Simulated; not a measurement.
Li₂Pd

Computed with an electronic-structure code (plane waves, PAW, 500 eV cutoff): r²SCAN, scalar-relativistic, no spin polarisation, Γ-centred 10×10×12 mesh, 0.05 eV Gaussian smearing; PAW files: the program's generated set soft_2.

```yaml
crystal:
  lattice:
    - [4.22866, 0.00000, 0.00000]
    - [-2.11433, 3.66212, 0.00000]
    - [0.00000, 0.00000, 2.68281]
  atoms:
    - { symbol: Li, position: [0.33333, 0.66667, 0.50000] }
    - { symbol: Li, position: [0.66667, 0.33333, 0.50000] }
    - { symbol: Pd, position: [0.00000, 0.00000, 0.00000] }
```

The chain of runs began from a cell as deposited in COD, expanded in volume.

The run above is the reference. The same cell was run again with other input settings; several of them aren't fit for production, so the rows show the settings' effect and aren't properties of the material.

```tsv
keys changed	outcome	ΔE (meV/atom)	P (GPa)	gap on the mesh (eV)	cell moment (μB)	largest force component (eV/Å)	SCF iterations	rough core-seconds	new warnings
none (reference)	converged	0.0	0.0	metal	–	0.000	–	–	–
hamiltonian.hubbard: {"sites": [{"species": "Pd", "l": "d", "u_eff": 6.0}], "double_counting": "fll"}; kpoints.mp_grid.grid: [10, 10, 12] → [8, 8, 10]	converged	–	0.2	metal	–	0.000	8	7	filled band counts differ across k points
hamiltonian.dispersion: "d3bjatm"; scf.occupations.method: "gaussian" → "methfessel_paxton"; scf.occupations.width: 0.05 → 0.2	converged	–	-1.4	metal	–	0.000	7	9	–
scf.initial_density.chi_scale: 0.3; accuracy: "low"; hamiltonian.xc: "r2scan" → "lda"	converged	–	-3.8	metal	–	0.000	9	6	–
accuracy: "high"; hamiltonian.dispersion: "d3bj"	converged	–	-2.0	metal	–	0.000	9	11	dispersion damping borrowed
scf.convergence.dr2_threshold: 1e-05	converged	0.0	0.0	metal	–	0.000	6	9	force scf threshold loose; stress scf threshold loose
```

ΔE is the energy with the smearing extrapolated to zero. It is left out where the change alters the Hamiltonian or the spin treatment. The varied runs start from atomic densities (corrected by the program's trained start where that serves), with the default search for lower states unless a row changes it.

(1) What happens with these changes: hamiltonian.hubbard: {"sites": [{"species": "Pd", "l": "d", "u_eff": 5.0}], "double_counting": "fll"}; scf.occupations.width: 0.05 → 0.01; basis.ecutrho_ratio: 4 → 6?

Answer:

(1) outcome converged, P (GPa) 0.2, gap on the mesh (eV) metal, largest force component (eV/Å) 0.000, SCF iterations 8, rough core-seconds 9, new warnings filled band counts differ across k points.

The pair part of a dispersion correction pulls inward (a three-body part mostly pushes out), and in metals and ionic crystals with large ions it often overbinds.

1 further run (cut off, refused for memory, with changed atoms or starts, or in doubt) is left out.

Hardware for the timed runs behind this: 4 threads of Arm Neoverse V2. The hosts were shared, and the program was a development build.
